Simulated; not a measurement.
SnC2:
```yaml
crystal:
  lattice:
    - [4.99061, 0.00000, 0.00000]
    - [0.00000, 4.99061, 0.00000]
    - [0.00000, 0.00000, 29.00000]
  atoms:
    - { symbol: Sn, position: [0.00000, 0.00000, 0.50000] }
    - { symbol: Sn, position: [0.50000, 0.50000, 0.50000] }
    - { symbol: C, position: [0.09440, 0.59440, 0.52369] }
    - { symbol: C, position: [0.90560, 0.40560, 0.52369] }
    - { symbol: C, position: [0.59440, 0.90560, 0.47631] }
    - { symbol: C, position: [0.40560, 0.09440, 0.47631] }
```
The layer is periodic in x and y and isolated along z.

Relaxed with r²SCAN+D4. Special points in fractions of this cell's reciprocal vectors: M (0.500, 0.500, 0.000); Γ (0.000, 0.000, 0.000); X (0.000, 0.500, 0.000).

**Question.** List the band energies nearest the valence-band maximum at these points for plane-wave PAW r²SCAN+D4.

**Answer.** In eV from the valence-band maximum; about four levels below and three above (degenerate sets whole), none deeper than 8.9 eV; points with the same levels are listed once.

| k | below | above |
|---|---|---|
| M | -3.22 -3.22 -0.11 -0.11 | 1.20 1.20 2.39 2.39 |
| Γ | -4.89 -3.19 -3.03 0.00 | 1.95 1.95 2.63 |
| X | -3.75 -3.75 -1.90 -1.90 | 1.51 1.51 3.25 3.25 |

Space group P-42_1m (buckled pentagonal (penta-graphene)-type). The layer was typed in or built on a layer type; whether it exists free-standing was not checked. The cell was relaxed with r²SCAN+D4 under the symmetry of its start; whether a distortion lowers the energy is not shown. Spin–orbit coupling is left out wherever it is not named.

Potentials: the later of the program's two PAW sets.
